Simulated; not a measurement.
**RaH2 (fluorite structure)**

The computed numbers are results of LDA, scalar-relativistic (no spin polarisation) in a plane-wave PAW code at 600 eV, Γ-centred 8×8×8 mesh, 0.05 eV Gaussian smearing. The datasets are the program's generated set soft_2.

```
CELL_PARAMETERS angstrom
0.00000 3.19800 3.19800
3.19800 0.00000 3.19800
3.19800 3.19800 0.00000
ATOMIC_POSITIONS crystal
Ra 0.00000 0.00000 0.00000
H 0.25000 0.25000 0.25000
H 0.75000 0.75000 0.75000
```

The cell came from substitution into a structure type; whether the compound takes it is for experiment to say.

The cell is relaxed to zero pressure at this level.

Elastic constants come from the stress of slightly strained cells with relaxed atoms, in GPa, Voigt order xx, yy, zz, yz, xz, xy in the Cartesian frame of the vectors above.

```
47.2 20.2 20.2  0.0  0.0  0.0
20.2 47.2 20.2  0.0  0.0  0.0
20.2 20.2 47.2  0.0  0.0  0.0
 0.0  0.0  0.0 17.1  0.0  0.0
 0.0  0.0  0.0  0.0 17.1  0.0
 0.0  0.0  0.0  0.0  0.0 17.1
```

Question: Work out the Voigt, Reuss and Hill moduli.

Answer: Voigt: K = (C11 + C22 + C33 + 2(C12 + C13 + C23))/9 = 29 GPa, G = (C11 + C22 + C33 − C12 − C13 − C23 + 3(C44 + C55 + C66))/15 = 15.7 GPa. Reuss, from the compliances S = C⁻¹: K = 29 GPa, G = 15.5 GPa. Hill means: K = 29 GPa, G = 15.6 GPa.

Question: And Young's modulus, Poisson's ratio, Pugh's ratio and the anisotropy?

Answer: E = 9KG/(3K + G) = 40 GPa, ν = (3K − 2G)/(6K + 2G) = 0.27, K/G = 1.88 (over the 1.75 that Pugh's rule, made for metals, takes as the line between brittle and ductile), universal anisotropy index 5G_V/G_R + K_V/K_R − 6 = 0.07. The eigenvalues of C are 17.1, 17.1, 17.1, 27, 27, 88 GPa, all positive.

Question: What sound velocities and Debye temperature follow for a polycrystal?

Answer: With a density of 5.788 g/cm³ (mean mass 76.0 u, 21.80 Å³/atom), K = 29.21 and G = 15.52 GPa from the unrounded constants, v_l = √((K + 4G/3)/ρ) = 2940 m/s and v_t = √(G/ρ) = 1640 m/s. The mean [(1/v_l³ + 2/v_t³)/3]^(−1/3) is 1820 m/s, and θ_D = (ħ/k_B)(6π²/V)^(1/3) v_m ≈ 190 K, with V the volume an atom. This is the low-temperature, elastic estimate.

For a cubic crystal three numbers say it all: C11 = 47.2, C12 = 20.2, C44 = 17.1 GPa. K = (C11 + 2C12)/3 = 29.2 GPa. The two shear moduli are C44 and C′ = (C11 − C12)/2 = 13.5 GPa, so Zener's ratio C44/C′ is 1.27: the crystal is stiffest along ⟨111⟩ and softest along ⟨100⟩. The Cauchy pressure C12 − C44 is 3.1 GPa; pair forces would make it zero if every atom sat on a centre of inversion, which isn't so here, so internal relaxation also enters.

The equation of state, an independent route, gives B0 = 29 GPa, against 29 GPa here.

It took of the order of 2.1 core-minutes on a shared host.

 Spin–orbit coupling, which matters for such heavy elements, is left out.
